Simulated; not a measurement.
CdNi3N:
```yaml
crystal:
  lattice:
    - [3.85645, 0.00000, 0.00000]
    - [0.00000, 3.85645, 0.00000]
    - [0.00000, 0.00000, 3.85645]
  atoms:
    - { symbol: Cd, position: [0.00000, 0.00000, 0.00000] }
    - { symbol: Ni, position: [0.00000, 0.50000, 0.50000] }
    - { symbol: Ni, position: [0.50000, 0.00000, 0.50000] }
    - { symbol: Ni, position: [0.50000, 0.50000, 0.00000] }
    - { symbol: N, position: [0.50000, 0.50000, 0.50000] }
```

Relaxed with PBE. Special points in fractions of this cell's reciprocal vectors: Γ (0.000, 0.000, 0.000); X (0.000, 0.500, 0.000); M (0.500, 0.500, 0.000); R (0.500, 0.500, 0.500).

**Question.** List the band energies nearest the Fermi level at these points for PBE (plane waves, PAW).

**Answer.** In eV from the Fermi level; about four levels below and three above (degenerate sets whole), none deeper than 8.9 eV; points with the same levels are listed once.

| k | below | above |
|---|---|---|
| Γ | -0.61 -0.61 -0.61 -0.38 | 1.27 3.83 3.83 3.83 |
| X | -0.90 -0.61 -0.51 -0.51 | 1.50 2.30 5.20 5.20 |
| M | -0.95 -0.18 -0.14 -0.14 | 0.10 3.88 3.88 |
| R | -0.85 -0.85 -0.57 -0.57 -0.57 | 1.00 1.00 1.00 |

Space group Pm-3m (anti-perovskite). The workflow started from an entry of the Crystallography Open Database (COD). Its standing as an ambient phase is unchecked. The PBE relaxation kept the symmetry of its start; whether a distortion lowers the energy is not shown. The workflow began spin-polarised and lost its moments. Scalar-relativistic: spin–orbit coupling is off unless named, which matters more the heavier the elements.

Potentials: the later of the program's two PAW sets.
